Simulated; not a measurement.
Question: As2Pt in space group Pa-3 (No. 205; Pt on 4a, As on 8c) is relaxed with DFT-PBEsol with PAW potentials. What lattice parameters of the conventional cell result?

Answer: a = 5.980 Å.

Question: Give the free coordinates with the occupied sites.

Answer: In one choice of origin and axes:

| atom | site | symmetry | x | y | z |
|---|---|---|---|---|---|
| Pt | 4a | .-3. | 0.0000 | 0.0000 | 0.0000 |
| As | 8c | .3. | 0.3830 | 0.3830 | 0.3830 |

Question: Is it a metal or does it have a gap at this level?

Answer: A gap of 0.21 eV, indirect.

The cell was relaxed with PBEsol under the symmetry of its start. The run is not spin-polarised. Spin–orbit coupling is left out wherever it is not named.

Potentials: the later of the program's two PAW sets.
